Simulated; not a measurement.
Question: Name crystals whose computed values (plane-wave PAW PBEsol) fall in these windows: Θ_D (K) 220 to 310; electron conductivity mass (mₑ) 0.026 to 0.037; highest Γ mode, no LO–TO term (cm⁻¹) 240 to 320.

Answer: 

```json
[
 {"crystal": "GaAs, P4_2/mnm (Ga on 4g, As on 4f)", "Θ_D (K)": "269", "electron conductivity mass (mₑ)": "0.032", "highest Γ mode, no LO–TO term (cm⁻¹)": "280"}
]
```
Others may fit too.

Typed or built starts, not in the databases checked: GaAs, P4_2/mnm (Ga on 4g, As on 4f). Not the usual ambient phase: GaAs, P4_2/mnm (Ga on 4g, As on 4f). The cell was relaxed under the symmetry of its start. Scalar-relativistic: spin–orbit coupling is off unless named, which matters more the heavier the elements.

Potentials: the earlier of the program's two PAW sets. The files were generated under PBE; for other functionals the program regenerates the frozen cores, and for LDA and PBEsol the local potential too.
